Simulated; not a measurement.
LaN:
```yaml
crystal:
  lattice:
    - [0.00000, 2.65254, 2.65254]
    - [2.65254, 0.00000, 2.65254]
    - [2.65254, 2.65254, 0.00000]
  atoms:
    - { symbol: La, position: [0.00000, 0.00000, 0.00000] }
    - { symbol: N, position: [0.50000, 0.50000, 0.50000] }
```

Relaxed with r²SCAN.

Task: Map the electron localisation function on the plane through (0.000, 0.000, 0.000) spanned by u = [1, 0, 0] and v = [0, 1, -1] in lattice vectors, from the unnamed program at the r²SCAN level (PAW).

Result: x is the fraction of u, y of v (the angle between them is 90°; rows are the nearest grid lines); atoms in the plane: La at (0.00, 0.00), N at (0.50, 0.50).
```
|  =%@@*.    .*@@%=  |
| .+%@@+.    .+@@%+. |
|=+#@@%-......-%@@#+=|
|%%@@%+:.:==:.:+%@@%%|
|@@@%*:.-*##*-.:*%@@@|
|@@%+:.-*%@@%*-.:+%@@|
|*+-:.-*@@@@@@*-.:-+*|
|....-*%@@@@@@%*-....|
|  .:*%@@#++#@@%*:.  |
|  .=#@@@+..+@@@#=.  |
|  .=#@@@+..+@@@#=.  |
|  .:*%@@#++#@@%*:.  |
|....-*%@@@@@@%*-....|
|*+-:.-*@@@@@@*-.:-+*|
|@@%+:.-*%@@%*-.:+%@@|
|@@@%*:.-*##*-.:*%@@@|
|%%@@%+:.:==:.:+%@@%%|
|=+#@@%-......-%@@#+=|
| .+%@@+.    .+@@%+. |
|  =%@@*.    .*@@%=  |
```
Scale: ten equal steps from 0.008 (start of ' ') to 0.837 (end of '@'), in the order ' .:-=+*#%@'; x runs from 0.000 to 1.00, y from 0.000 (bottom) to 1.00 (top).

The density is the valence pseudo-density with augmentation charge, so density and ELF within about 1 Å of a nucleus are not all-electron values.

Space group Fm-3m (rock salt). The start of the workflow was typed in or built on a structure type; the Crystallography Open Database files this formula in space group No. 225, but the cells were not matched. Its standing as an ambient phase is unchecked. The r²SCAN relaxation kept the symmetry of its start; whether a distortion lowers the energy is not shown. Scalar-relativistic: spin–orbit coupling is off unless named, which matters more the heavier the elements.

Potentials: the earlier of the program's two PAW sets.
